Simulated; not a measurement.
Notes on KBeF₃

```xyz
10
Lattice="-0.3678 5.7094 0.0000 2.6724 2.8547 4.2040 2.6724 2.8547 -4.2040" Properties=species:S:1:pos:R:3 pbc="T T T"
F     0.9232    6.8627    0.0000
F     4.0538    4.5561    0.0000
F     2.4885    5.7094   -2.2659
F     2.4885    5.7094    2.2659
F     1.3233    4.1107    0.0000
F     3.6537    7.3080    0.0000
Be    2.4885    5.7094    0.0000
K     2.6724    2.8547   -2.0885
K     2.6724    2.8547    2.0885
Be   -0.1839    2.8547    0.0000
```

Method: PBE, no spin polarisation; PAW, plane waves to 420 eV, 6×5×5 Γ-centred mesh, fermi-dirac occupations (width 0.1 eV), atoms fixed.

Is there a gap, and of what kind?

The gap is 5.41 eV, direct at the points sampled.

What is the character of the valence top and the conduction bottom?

Within 0.7 eV of the edges, the states project mainly on F p (99 %) below the gap and on Be s (47 %), K s (28 %) and F s (16 %) above it.

Is it stable against the elements?

-2.64 eV an atom against the elements' usual phases (free molecules for gases, crystals otherwise, with no correction for O₂ or N₂), so it is bound against them; other compounds may still compete. Relaxing would lower it.

Is the cell too large or too small?

The pressure is -13.0 GPa (compression positive), so with the atoms held at these fractions the cell would first shrink; the forces are large, so a full relaxation may end otherwise. The principal stresses -13.9, -12.6, -12.5 GPa differ, so its shape would change too.

Origin: a known structure type with other elements, at an estimated volume, so it need not be a known compound.

The run behind this (10 atoms in its input) took 27 s of wall time on one thread (processor not recorded). The program was a development build.
